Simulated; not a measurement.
BaZrO3 (nearly cubic perovskite, I4/mcm) at seven volumes, plane-wave PAW r²SCAN, shape and atoms relaxed at each. One row is withheld.

```tsv
V (Å³/atom)	P (GPa)	gap on the k-mesh (eV)
13.530	18.00	4.06
13.976	11.09	3.97
14.422	5.10	3.86
14.868	0.00	3.74
15.314	-4.53	3.66
15.760	-8.35	3.57
16.206	?	?
```

### Question
Fit the shown pressures and predict the withheld one.

### Answer
Third-order Birch–Murnaghan: P = (3/2)B₀(x^(7/2) − x^(5/2))[1 + (3/4)(B′ − 4)(x − 1)] with x = (V₀/V)^(2/3). Least squares on the six rows gives V₀ = 14.865 Å³/atom, B₀ = 159.9 GPa, B′ = 3.83. At V = 16.206, x = 0.9440 and P = -11.70 GPa. The run itself gave -11.63 GPa.

### Question
Do the same for the gap.

### Answer
A parabola in y = ln(V/V₀) gives E_g = 3.76 + (-3.3)y + (1)y² eV; at y = 0.0864 that is 3.48 eV. The run gave 3.49 eV.

At zero pressure the cell lies within 0.15 Å of space group Pm-3m (cubic perovskite). Under compression it becomes more clearly tetragonal, so the rows differ in distortion as well as in volume. The r²SCAN relaxation kept the symmetry of its start. No spin polarisation was allowed. Scalar-relativistic: spin–orbit coupling is off unless named, which matters more the heavier the elements.

Potentials: the later of the program's two PAW sets.
